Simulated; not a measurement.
# A decomposition energy, worked out: YLu2F3

Method: DFT PBE, scalar-relativistic, plane waves, PAW. Settings: cutoff 420 eV, Γ-centred meshes spaced at most about 0.3 Å⁻¹, and about 0.25 Å⁻¹ or finer for metals (2π included), Gaussian smearing. No spin polarisation.

Energies over the elements count from the elements' standard structures at the same level (F₂ as a molecule), with no fitted energy shifts.

Temperature and zero-point effects are left out.

A trial structure of YLu2F3 (reached from: Eu2Al3Ag type (R-3m); relaxed: space group R-3m (No. 166), a = 5.731 Å, c = 14.165 Å) has a formation energy of -2.176 eV/atom. At its composition the lowest mixture among the elements and 4 reference phases computed alike (others may be missing) consists of these:

| phase | source | ΔE_f (eV/atom) |
| --- | --- | --- |
| Lu (solid) | element | 0.000 |
| YF3 (Pnma) | COD | -4.114 |

Problem. Write the balanced decomposition and find its energy per atom, per formula unit and per mole of formula units.

Solution. Balancing Y, Lu and F gives YLu2F3 → 2 Lu + YF3. The left side holds 6 atoms, and the products take 2/6 (Lu) and 4/6 (YF3) of them. The mixture therefore lies at 2/6 × (0.000) + 4/6 × (-4.114) = -2.743 eV/atom. The reaction energy is -2.743 − (-2.176) = -0.567 eV/atom. Times 6 atoms that is -3.402 eV per YLu2F3, and times 96.485 it is -328 kJ per mole of YLu2F3. Decomposition is downhill, so the trial structure is unstable against this mixture.
